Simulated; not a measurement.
AlGaAs₂:
```xyz
4
Lattice="2.0060 1.1582 6.5497 -2.0060 1.1582 6.5497 0.0000 -2.3163 6.5497" Properties=species:S:1:pos:R:3 pbc="T T T"
Al     0.0000     0.0000    19.6435
Ga     0.0000     0.0000     9.8285
As     0.0000     0.0000     2.4536
As     0.0000     0.0000    12.2854
```

Relaxed with r²SCAN. Special points in fractions of this cell's reciprocal vectors: Γ (0.000, 0.000, 0.000); T (0.500, 0.500, 0.500); H2 (0.812, 0.188, 0.500); H0 (0.500, -0.188, 0.188); L (0.500, 0.000, 0.000); S0 (0.344, -0.344, 0.000); S2 (0.656, 0.000, 0.344); F (0.500, 0.000, 0.500).

List the band energies nearest the valence-band maximum at these points for the unnamed program at the r²SCAN with spin–orbit coupling level (PAW).

In eV from the valence-band maximum; about four levels below and three above (degenerate sets whole), none deeper than 8.9 eV; points with the same levels are listed once.

```tsv
k	below	above
Γ	-0.02 -0.02 0.00 0.00	1.24 1.24 2.35 2.35
T	-0.65 -0.65 -0.45 -0.45	1.93 1.93 2.74 2.74
H2	-2.09 -2.08 -2.06 -2.05	2.64 2.66 3.17
L	-2.04 -2.04 -1.93 -1.93	2.54 2.54 2.72 2.72
S0	-2.28 -2.24 -1.98 -1.97	2.52 2.52 4.01
F	-1.22 -1.22 -1.03 -1.03	1.55 1.55 1.71 1.71
```

Space group R3m. The workflow started from a Materials Project entry (that database holds measured and hypothetical structures alike); the Crystallography Open Database copy checked does not list it. With Al and Ga taken as one species the cell has the higher symmetry F-43m, so it may be an ordered model of a mixed-site phase. Its standing as an ambient phase is unchecked. The cell was relaxed with r²SCAN under the symmetry of its start; whether a distortion lowers the energy is not shown.

Potentials: the later of the program's two PAW sets.
